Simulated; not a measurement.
A distorted cell of CdO (rock salt):

```xyz
2
Lattice="0.0000 2.3439 2.4064 2.3439 0.0000 2.4064 2.3439 2.3439 0.0000" Properties=species:S:1:pos:R:3 pbc="T T T"
O      0.0000     0.0000     0.0000
Cd     2.3439     2.3439     2.4064
```

Computed with r2SCAN (plane waves to 500 eV, PAW, scalar-relativistic). k mesh 12×12×12 (Γ-centred), Fermi-Dirac smearing 0.05 eV. E stands for the smeared free energy. Stress and pressure are positive under compression. CdO was relaxed with its symmetry unable to fall. The PAW data are the program's earlier set.

Task: What is the stress tensor (GPa)?

Result: 
```
   -0.9      0.0      0.0
    0.0     -0.9      0.0
    0.0      0.0     -3.4
```
The pressure, a third of the trace, is -1.7 GPa.

Task: It is the relaxed cell deformed to V/V₀ = 1.013, (c/a)/(c/a)₀ = 1.027, c along z, fractional positions held. What is its energy relative to the relaxed cell?

Result: 2.9 meV/atom.

(Under strain, the slope of the energy per volume gives the stress and its curvature an elastic modulus.)
